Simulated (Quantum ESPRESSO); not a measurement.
# MgZn₃S₄ (P-43m) under strain

```yaml
crystal:
  lattice:
    - [5.45480, 0.00000, 0.00000]
    - [0.00000, 5.45480, 0.00000]
    - [0.00000, 0.00000, 5.45480]
  atoms:
    - { symbol: Mg, position: [0.50000, 0.50000, 0.50000] }
    - { symbol: Zn, position: [0.00000, 0.00000, 0.50000] }
    - { symbol: Zn, position: [0.50000, 0.00000, 0.00000] }
    - { symbol: Zn, position: [0.00000, 0.50000, 0.00000] }
    - { symbol: S, position: [0.75633, 0.75633, 0.24367] }
    - { symbol: S, position: [0.75633, 0.24367, 0.75633] }
    - { symbol: S, position: [0.24367, 0.24367, 0.24367] }
    - { symbol: S, position: [0.24367, 0.75633, 0.75633] }
```
Geometry: a computed entry of the Materials Project; it was not checked against measured cells. It is MgZn3S4 in P-43m; whether this form has been observed was not checked. Stability against distortions was not tested.

Isotropic strain: all lattice vectors are scaled together, so the volume changes by about three times as much; fractional positions kept.

Method: field gradients by the PAW reconstruction of the field gradient on a scalar-relativistic PBE ground state (a modified build of Quantum ESPRESSO, JTH datasets), 20 Ha, k-mesh 4×4×4 through Γ. Values are those of the named site's first atom. Cores are frozen. Against all-electron runs on small test molecules, this scheme's |Vzz| missed by +4 % on Zn, −3 % on S. Mg had no test against all-electron runs.

Unchanged cell: Vzz Zn (a.u.) = -0.084, Vzz S (a.u.) = -0.489.

Question: How do these values move along the path (lattice scale factor: 0.98, 1.02)?

Answer: 
```csv
lattice scale factor,Vzz Zn (a.u.),Vzz S (a.u.)
0.98,-0.088,-0.503
1,-0.084,-0.489
1.02,-0.079,-0.476
```
